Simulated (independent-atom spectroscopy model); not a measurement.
# Neutron scattering length density of Ba₂YCu₄O₈

Material: Ba₂YCu₄O₈, density 6.152 g/cm³ (from a cell in the Crystallography Open Database). Computed from tabulated neutron scattering lengths and cross sections; absorption goes as the wavelength, and magnetic scattering is left out.

Wavelength 1.54 Å.

```
Scattering length density                                : 4.73 × 10⁻⁶ Å⁻²
Critical q                                               : 0.0154 Å⁻¹
Absorption coefficient                                   : 0.0791 cm⁻¹
Incoherent coefficient                                   : 0.0132 cm⁻¹
N × coherent cross section (no crystal structure)        : 0.387 cm⁻¹
1/e length, absorption and incoherent                    : 108 mm
X-ray scattering length density at Cu Kα (rₑNΣf₁, Henke) : 45.0 × 10⁻⁶ Å⁻²
```
